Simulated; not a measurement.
Question: Monolayer Ga₂OS₂ (polar In2Se3 (zinc-blende-like, planes O-Ga-S-Ga-S)-type, P3m1 in the vacuum cell, 5 atoms) is relaxed with r²SCAN+D4 in a plane-wave PAW code. What in-plane lattice and thickness result?

Answer: a = 3.364 Å; 5.53 Å between the outermost nuclei.

Electronic character: metallic. Work function: 6.57 from the upper, 4.26 eV from the lower vacuum level. Step of the vacuum level across the layer: 2.31 eV. Gap with spin–orbit coupling: none. Bader charges: O -1.27, Ga +1.40 to +1.66, S -0.97 to -0.82 e.

The layer was typed in or built on a layer type; whether it exists free-standing was not checked. The r²SCAN+D4 relaxation kept the symmetry of its start; whether a distortion lowers the energy is not shown. Scalar-relativistic: spin–orbit coupling is off unless named, which matters more the heavier the elements.

Potentials: the later of the program's two PAW sets.
